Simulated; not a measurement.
Ge3N4 in space group P6_3/m (No. 176; Ge on 6h, N on 2c, N on 6h), r²SCAN (plane waves, PAW), all energies at zero smearing, with the estimated change up to a 700 eV cutoff added, with one set of potentials and settings (totals compare only within such a set). Cell of 14 atoms (6 Ge, 8 N): -28898.251 eV.

```
element             reference phase  E (eV/atom)
-------  --------------------------  -----------
Ge       Fd-3m, 2 atoms in the cell   -4302.9041
N         Pa-3, 8 atoms in the cell    -384.8315
```

Formation energy per atom, worked out: (-28898.251 − 6×(-4302.9041) − 8×(-384.8315))/14 = -0.155 eV/atom (-15 kJ per mol of atoms), at 0 K, without zero-point energy or fitted corrections.

Symmetry was held in the r²SCAN relaxation; phonons on a q-mesh show no instability. The references are the lowest solids computed at this level, not always the standard phases (solids in place of the gases).

Potentials: the later of the program's two PAW sets.
